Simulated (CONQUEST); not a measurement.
Band structure of ZnS (P6_3mc, 16 atoms in the cell; from Materials Project mp-10281).

```xyz
16
Lattice="3.8089 0.0000 0.0000 0.0000 6.5973 0.0000 0.0000 0.0000 12.4526" Properties=species:S:1:pos:R:3 pbc="T T T"
Zn     1.9045     1.0996     9.3386
Zn     0.0000     2.1991     3.1123
Zn     0.0000     0.0000     6.2263
Zn     0.0000     0.0000     0.0000
Zn     0.0000     4.3982     9.3386
Zn     1.9045     5.4977     3.1123
Zn     1.9045     3.2986     6.2263
Zn     1.9045     3.2986     0.0000
S      1.9045     1.0996    11.6772
S      0.0000     2.1991     5.4509
S      0.0000     0.0000     8.5592
S      0.0000     0.0000     2.3329
S      0.0000     4.3982    11.6772
S      1.9045     5.4977     5.4509
S      1.9045     3.2986     8.5592
S      1.9045     3.2986     2.3329
```

Level of theory: PBE, numerical atomic orbitals double-zeta with polarisation (the shipped basis), PseudoDojo norm-conserving potentials made for PBE (CONQUEST).

Settings: basis = DZP; Diag.MPMeshX, Y, Z = 4 2 1; potentials = PseudoDojo norm-conserving PBE; Grid.GridCutoff = 175 Ha; DM.SolutionMethod = diagon; Diag.MPShiftZ = 0.50000000; Diag.kT = 0.0001 Ha; minE.SCTolerance = 1.0e-06; SC.MaxIters = 100; SC.LinearMixingFactor = 0.3; SC.KerkerPreCondition = true; SC.KerkerFactor = 0.1 1/bohr; AtomMove.TypeOfRun = static.

The program uses no crystal symmetry, so grid and mesh can part values that symmetry would make equal. The atom-centred basis is finite, which shifts total energies, pressures and forces against plane waves. The structure comes from a collection of computed structures, made at another level of theory; the collection holds predicted forms beside known ones.

Task: Predict the gap along the standard path.

Result: The gap along the path of this cell's zone is 2.43 eV.

Points are given in units of this cell's reciprocal vectors. Levels in eV from the top of the valence band on the path, bands 101 to 105:
```tsv
point	101	102	103	104	105
Γ (0 0 0)	-0.46	-0.03	0.00	0.00	2.43
X (0.5 0 0)	-1.43	-1.43	-1.28	-1.28	4.50
S (0.5 0.5 0)	-1.11	-1.11	-0.88	-0.88	3.48
Y (0 0.5 0)	-0.55	-0.55	-0.44	-0.44	3.91
Z (0 0 0.5)	-0.15	-0.15	-0.14	-0.14	3.27
U (0.5 0 0.5)	-1.17	-1.17	-1.17	-1.17	4.75
R (0.5 0.5 0.5)	-1.11	-1.11	-1.11	-1.11	3.87
T (0 0.5 0.5)	-0.64	-0.64	-0.64	-0.64	4.06
```

Higher empty bands are left out: an atom-centred basis made for the valence describes them poorly.

The labels belong to the zone of the cell as typed, which is larger than the primitive one, so the bands are folded: a gap that looks direct here can be indirect in the primitive zone.
